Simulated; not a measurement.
MgSe:
```
MgSe
1.0
    0.00000     2.73611     2.73611
    2.73611     0.00000     2.73611
    2.73611     2.73611     0.00000
Se Mg
1 1
Direct
  0.00000   0.00000   0.00000
  0.50000   0.50000   0.50000
```

Tensor components refer to the Cartesian frame of this cell.

### Question
Give the high-frequency dielectric tensor and the Born effective charge tensors of the independent atoms from DFPT, the unnamed program at the r²SCAN level (PAW).

### Answer

ε∞:
```
5.76  0.00  0.00
0.00  5.76  0.00
0.00  0.00  5.76
```
Z* of atom 1 (Se), rows: field, columns: displacement, in e:
```
-2.42   0.00   0.00
 0.00  -2.42   0.00
 0.00   0.00  -2.42
```
Z* of atom 2 (Mg), rows: field, columns: displacement, in e:
```
2.42  0.00  0.00
0.00  2.42  0.00
0.00  0.00  2.42
```

Static charges for comparison (Bader): Se1 -1.69, Mg2 +1.69 e. Born charges measure polarisation by displacement and can exceed these by far.

Space group Fm-3m (rock salt). The r²SCAN relaxation kept the symmetry of its start; phonons on a q-mesh show no instability. Spin–orbit coupling is left out wherever it is not named.

Potentials: the later of the program's two PAW sets.
